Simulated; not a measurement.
Input file for the program:

Input:
```yaml
crystal:
  lattice:
    - [2.9057216192, 0.0, 0.0]
    - [-1.4528608096, 2.5164287385, 0.0]
    - [0.0, 0.0, 13.1321273898]
  atoms:
    - { symbol: Al, position: [0.3333333333, 0.6666666667, 0.25] }
    - { symbol: Al, position: [0.6666666667, 0.3333333333, 0.75] }
    - { symbol: V, position: [0.3333333333, 0.6666666667, 0.5852133343] }
    - { symbol: V, position: [0.6666666667, 0.3333333333, 0.4147866657] }
    - { symbol: V, position: [0.6666666667, 0.3333333333, 0.0852133343] }
    - { symbol: V, position: [0.3333333333, 0.6666666667, 0.9147866657] }
    - { symbol: C, position: [0.0, 0.0, 0.0] }
    - { symbol: C, position: [0.0, 0.0, 0.5] }
kpoints:
  mp_grid: { grid: [16, 16, 3] }
basis: { xc_grid: 2 }
hamiltonian:
  xc: pbe
  pseudopotentials: { paw: { folder: ./paw }, kind: paw }
scf:
  occupations: { method: gaussian, width: 0.05 }
relax:
  f_tol: 0.01
  max_steps: 60
  cell: { stress_tol: 0.015 }
output: { eigenvalues: true }
```

Output (shortened):

```
Pseudopotential: Al, paw, valence charge 3
Pseudopotential: V, paw, valence charge 13
Pseudopotential: C, paw, valence charge 4
Functional definition: PBE
Crystal: 8 atoms, lattice volume = 96.023 Å³
Basis set: ecut = 420 eV, 1879 PW (Γ), exchange–correlation on 40×40×180 points (8 copies of the dense FFT grid, shifted against one another)
Bands: 41, of which v1, the nominal top of the filled ones, is band 33 counted from 1 (32 counted from 0)
Symmetry: 24 space group operations
Space group: P63/mmc (ITA 194), of the structure as read, at distance tolerance 4.6e-5 Å
k-points: 60 of 768
SCF 1 converged in 9 iterations: F = -13230.780563 eV  dr2 = 4.07e-9
relax step   1: F+E_penalty+E_count = -13230.78056266 eV  Δ(F+E_penalty+E_count) = +0.000e0 eV  max|allowed force component| = 5.393e-2 eV/Å  Δτ_max = 0.0000 Å  P = -0.065 GPa  Ω = 96.023 Å³  (9 SCF iters, dr2 threshold 1.00e-7 eV, accepted)
Crystal: 8 atoms, lattice volume = 96.123 Å³
SCF 2 converged in 6 iterations: F = -13230.780651 eV  dr2 = 5.32e-9
relax step   2: F+E_penalty+E_count = -13230.78065057 eV  Δ(F+E_penalty+E_count) = -8.791e-5 eV  max|allowed force component| = 4.594e-3 eV/Å  Δτ_max = 0.0024 Å  P = -0.112 GPa  Ω = 96.123 Å³  energy of the carried Pulay correction = -1.580e-4 eV  (6 SCF …
Crystal: 8 atoms, lattice volume = 96.065 Å³
SCF 3 converged in 6 iterations: F = -13230.780760 eV  dr2 = 6.16e-11
relax step   3: F+E_penalty+E_count = -13230.78076044 eV  Δ(F+E_penalty+E_count) = -1.099e-4 eV  max|allowed force component| = 7.833e-4 eV/Å  Δτ_max = 0.0000 Å  P = +0.009 GPa  Ω = 96.065 Å³  energy of the carried Pulay correction = -6.683e-5 eV  (6 SCF …
Crystal: 8 atoms, lattice volume = 96.065 Å³
SCF 4 converged in 8 iterations: F = -13230.780836 eV  dr2 = 9.24e-16
relax step   4: F+E_penalty+E_count = -13230.78083578 eV  Δ(F+E_penalty+E_count) = -7.535e-5 eV  max|allowed force component| = 7.783e-4 eV/Å  Δτ_max = 0.0000 Å  P = +0.009 GPa  Ω = 96.065 Å³  stress off target by 1.92e-2 GPa  SCF on the basis re-selected at …
Crystal: 8 atoms, lattice volume = 96.069 Å³
SCF 5 converged in 6 iterations: F = -13230.780829 eV  dr2 = 2.13e-12
relax step   5: F+E_penalty+E_count = -13230.78082944 eV  Δ(F+E_penalty+E_count) = +6.338e-6 eV  max|allowed force component| = 6.150e-5 eV/Å  Δτ_max = 0.0000 Å  P = +0.000 GPa  Ω = 96.069 Å³  energy of the carried Pulay correction = -7.254e-6 eV  (6 SCF …
Crystal: 8 atoms, lattice volume = 96.069 Å³
SCF 6 converged in 8 iterations: F = -13230.780833 eV  dr2 = 8.01e-14
relax step   6: F+E_penalty+E_count = -13230.78083302 eV  Δ(F+E_penalty+E_count) = -3.581e-6 eV  max|allowed force component| = 6.840e-5 eV/Å  Δτ_max = 0.0000 Å  P = +0.000 GPa  Ω = 96.069 Å³  stress off target by 1.41e-3 GPa  SCF on the basis re-selected at …
SCF converged after 8 iterations
Stability not checked: this state was not tested for a lower state beside it, because too few of the mixer's solves of this state at the end of the SCF gave a …
Free energy (F): -13230.780833 eV
Harris-Foulkes:  -13230.780833 eV  (|F-HF|=1.82e-12)
Internal energy: -13230.776563 eV  (E = F + TS)
E sigma→0 (E₀):  -13230.778698 eV
Entropy (-TS):   -0.004270 eV (-0.534 meV/atom)
Fermi energy:    13.724257 eV
--- Per-component energies (eV) ---
  E_band       = -668.634808
  E_kinetic    = 1405.107951
  E_local      = -6934.978475  (includes V_loc(G=0)·N_el)
  E_nonlocal   = 391.103145
  E_hartree    = 3052.357426
  E_xc         = -633.643230
  E_vxc        = -761.981788  (∫ρ·V_xc dr)
  E_paw        = -5641.012545  (= ΣΔE_a)
  E_vpaw       = -872.604309  (= ΣTr[D̂ρ^β])
  E_aug_tail   = 0.003804  (compensation charges beyond the density's cutoff)
  E_ewald      = -4869.714639
  E_smearing   = -0.004270  (= −TS)
  E_closure    = 0.000000  (closes the sum)
  Σ components = -13230.780833   (vs F -13230.780833, Δ=0.00e0)
--- Forces (eV/Å), atoms counted from 1 ---
  atom   1  Al     0.00000000     0.00000000     0.00000000
  atom   2  Al     0.00000000     0.00000000     0.00000000
  atom   3  V      0.00000000     0.00000000    -0.00006840
  atom   4  V      0.00000000     0.00000000     0.00006840
  atom   5  V      0.00000000     0.00000000    -0.00006840
  atom   6  V      0.00000000     0.00000000     0.00006840
  atom   7  C      0.00000000     0.00000000     0.00000000
  atom   8  C      0.00000000     0.00000000     0.00000000
  max |Σ_I F_I| component: 1.27e-16 eV/Å
--- Stress (GPa, compression-positive) ---
       -0.000375       0.000000       0.000000
        0.000000      -0.000375       0.000000
        0.000000       0.000000       0.001412
  P = ⅓ Tr σ = 0.0002 GPa (0.002 kbar)
--- Band table (eV; the first three rows and the last of 60) ---
  k-point 0: bands = ["-50.6652", "-50.6651", "-50.6040", "-50.6040", "-24.7137", "-24.7117", "-24.3724", "-24.3703", "-24.3323", "-24.3323", "-24.3323", "-24.3323", "-24.2913", "-24.2913", "-24.2912", "-24.2912", "1.1195", "1.2067", "4.7277", "5.3251", …
  k-point 1: bands = ["-50.6652", "-50.6652", "-50.6040", "-50.6040", "-24.7132", "-24.7122", "-24.3719", "-24.3708", "-24.3323", "-24.3323", "-24.3323", "-24.3323", "-24.2912", "-24.2912", "-24.2912", "-24.2912", "1.1404", "1.1840", "4.8510", "5.1412", …
  k-point 2: bands = ["-50.6629", "-50.6628", "-50.6027", "-50.6027", "-24.7100", "-24.7081", "-24.3801", "-24.3783", "-24.3394", "-24.3391", "-24.3371", "-24.3371", "-24.3027", "-24.3026", "-24.2926", "-24.2926", "1.1835", "1.2667", "4.8179", "5.3906", …
  k-point 59: bands = ["-50.5833", "-50.5833", "-50.5785", "-50.5785", "-24.6464", "-24.6462", "-24.6184", "-24.6181", "-24.6020", "-24.6019", "-24.4958", "-24.4958", "-24.4059", "-24.4055", "-24.3925", "-24.3921", "3.1226", "3.1227", "8.4828", "8.5119", …
--- Relaxed structure (4 steps of the walk, 4 accepted, 2 SCFs on fresh bases) ---
  F+E_penalty+E_count = -13230.78083302 eV   max|allowed force component| = 6.840e-5 eV/Å   (the final SCF, on the basis selected at the relaxed cell)
  cell:  # Å, volume = 96.0691 Å³
    - [2.906928104844236, 0.0, 0.0]
    - [-1.453464052422118, 2.5174735857700625, 0.0]
    - [0.0, 0.0, 13.127570183477106]
  atoms:
    - { symbol: Al, position: [0.3333333333333333, 0.6666666666666666, 0.25] }
    - { symbol: Al, position: [0.6666666666666666, 0.3333333333333333, 0.7499999999999999] }
    - { symbol: V, position: [0.3333333333333333, 0.6666666666666666, 0.5850383346612602] }
    - { symbol: V, position: [0.6666666666666666, 0.3333333333333333, 0.4149616653387398] }
    - { symbol: V, position: [0.6666666666666666, 0.3333333333333333, 0.08503833466126014] }
    - { symbol: V, position: [0.3333333333333333, 0.6666666666666666, 0.9149616653387398] }
    - { symbol: C, position: [0.0, 0.0, 0.0] }
    - { symbol: C, position: [0.0, 0.0, 0.5] }
```

Cost: around 90 core-seconds (rough) on shared cores.

Space group P6_3/mmc. The PBE relaxation kept the symmetry of its start. No spin polarisation was allowed.

Potentials: the earlier of the program's two PAW sets.

The program is a plane-wave DFT code.
